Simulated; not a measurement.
Data:

NbIr:
Space group Fm-3m (No. 225); a = b = c = 5.2135 Å, α = β = γ = 90.00°

```csv
atom,site,symmetry,x,y,z
Ir,4a,m-3m,0.0000,0.0000,0.0000
Nb,4b,m-3m,0.5000,0.5000,0.5000
```
(The calculation used a cell of 2 atoms; values per cell refer to that cell.)

This is the PBEsol-relaxed structure.

Question: All from DFT-PBEsol with PAW potentials, unless another level is named. Predict the formation energy from the elements (no fitted shifts).

Answer: 0.14 eV/atom.

Question: What about the density of states at the Fermi level?

Answer: 0.69 states/eV per atom (mean over ±0.08 eV).

Question: And the gap with spin–orbit coupling?

Answer: none (metallic).

The start of the workflow was typed in or built on a structure type; neither database checked (COD, Materials Project) lists it. COD files the formula under space group No. 123, so this cell is another polymorph or a model. Whether it is the stable phase at ambient conditions was not checked. The cell was relaxed with PBEsol under the symmetry of its start. At this level the phase is mechanically unstable. The run is not spin-polarised. The references are the lowest solids computed at this level, not always the standard phases. Spin–orbit coupling is left out wherever it is not named.

Potentials: the earlier of the program's two PAW sets. The files were generated under PBE; for other functionals the program regenerates the frozen cores, and for LDA and PBEsol the local potential too.
